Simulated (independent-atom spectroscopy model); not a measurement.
Peak areas are calculated for a homogeneous solid (computed cross sections, dipole angular factors, TPP-2M paths, tabulated binding energies of the elements, no chemical shifts). The TPP-2M gap parameter is 4 eV. At this photon energy non-dipole terms are ignored and TPP-2M is extrapolated. Listed are full shells bound by more than 14 eV, with kinetic energy above 150 eV and area above 1 % of the strongest (a doublet is listed only if both partners pass the cuts on binding and kinetic energy, and then whole if its stronger partner passes 1 %); Auger lines and the 2s levels of N, O and F are left out, and shallow levels are bands in real solids. Conditions: photon energy 9251.7 eV, 60° between source and analyser; density 6.67 g/cm³.

Question: Every element of the compound shows at least one peak. Which elements are present, and in what ratio?

```
binding energy (eV)  relative intensity
               66.2                 2.5
               68.0                 1.4
              110.8                 6.7
              532.0                 5.0
              852.7                18.2
              870.0                 9.9
             1008.6                42.0
             8333.0               100.0
```

In this model the signal per atom, relative to the largest, is 1.00 for the peak at 8333.0, 0.0499 for the peak at 532.0.

Answer: NiO. Assignments: 66.2 Ni 3p3/2, 68.0 Ni 3p1/2, 110.8 Ni 3s, 532.0 O 1s, 852.7 Ni 2p3/2, 870.0 Ni 2p1/2, 1008.6 Ni 2s, 8333.0 Ni 1s. Intensity over signal per atom gives Ni 100.0/1.00 ≈ 100, O 5.0/0.0499 ≈ 100, in the ratio 1 : 1.
